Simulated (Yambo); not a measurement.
Yambo run on a free-standing CdCl$_{2}$ monolayer (symmetry P-3m1, slab cell 15.9 Å high). The wavefunctions are PBEsol (pw.x of Quantum ESPRESSO, ONCV potentials, without SOC) ones on a 6×6×1 mesh (17 occupied bands); a = 3.816 Å, b = 3.816 Å, c = 15.900 Å, α = 90.00°, β = 90.00°, γ = 120.00°.

Yambo input:

```
rim_cut
gw0
dyson
el_el_corr
HF_and_locXC
ppa
em1d
rim_w
RandQpts= 1000000
RandGvec= 2 Ry
CUTGeo= "slab z"
EXXRLvcs= 102 Ry
VXCRLvcs= 408 Ry
Chimod= "HARTREE"
% BndsRnXp
 5 | 101 |
%
NGsBlkXp= 6 Ry
% LongDrXp
 1.0 | 1.0 | 0.0 |
%
RandGvecW= 961 mRy
PPAPntXp= 27.2114 eV
% GbndRnge
 1 | 42 |
%
GTermKind= "none"
DysSolver= "n"
ExtendOut
% QPkrange
 1 | 1 | 17 | 18 |
%
```

k points by index: 1 = Γ.

Table of the .qp output:

```
#    K-point    Band    Eo [eV]    E [eV]    E-Eo [eV]    Vxc [eV]    Vnlxc [eV]    Sc|Eo [eV]    Sc|E [eV]    dSc/dw|Eo [eV]    Re(Z)    Im(Z)
#
    1    17    0.000000    -1.000013    -1.000013    -16.22393    -20.55914    3.109243    3.335196    -6.147541    0.815713    -0.001463
    1    18    4.001032    6.055903    2.054871    -11.70028    -7.498479    -1.805865    -2.146934    -4.516350    0.857651    -0.001128
```
(The two width columns are left out.) Convergence of these settings isn't established.

Geometry relaxed with PBEsol.

This is a model layer cut from the bulk structure; whether it is stable on its own was not checked.
